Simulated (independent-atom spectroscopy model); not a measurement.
MnCd₂S₃: ion backscattering

Material: MnCd₂S₃, density 4.202 g/cm³ (from a DFT-relaxed cell). Calculated for a thin film: kinematic factor at the mean atomic weight, Rutherford cross section in the laboratory frame with L'Ecuyer screening, area = atoms × cross section. Energy loss, isotope splitting and nuclear resonances are left out, resolution is ideal, and atoms about as light as the ion give no peak.

Conditions: 2 MeV ⁴He ions, scattering angle 170°.

```
energy (keV)  assignment  relative intensity  kinematic factor  cross section (b/sr)
        1215           S                16.3            0.6076                 0.326
        1497          Mn                13.5            0.7485                 0.811
        1736          Cd               100.0            0.8681                  3.00
```
